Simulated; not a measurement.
Problem. Each is relaxed and computed with PBE in a plane-wave PAW code. Which is the only metal?
A) Ru2C, P-3m1 (C on 1a, Ru on 2d)
B) SiCO4, I-4 (Si on 2a, C on 2c, O on 8g)
C) SnC, zinc blende
D) SiC, 4H polytype

Solution. A, Ru2C, P-3m1 (C on 1a, Ru on 2d). Ru2C: metal; SiC: gap 2.22 eV (indirect); SnC: gap 0.62 eV (direct); SiCO4: gap 6.89 eV (indirect). Constructed cells (a structure type filled with these elements, in neither database checked): Ru2C, P-3m1 (C on 1a, Ru on 2d). Typed or built starts, not in the databases checked: SnC, zinc blende; SiCO4, I-4 (Si on 2a, C on 2c, O on 8g). All cells were relaxed under the symmetry of their starts (and spin orders); stability against distortions was not tested throughout. Rows with no word on spin ran without spin polarisation. Scalar-relativistic: spin–orbit coupling is off unless named, which matters more the heavier the elements.

Potentials: the earlier of the program's two PAW sets.
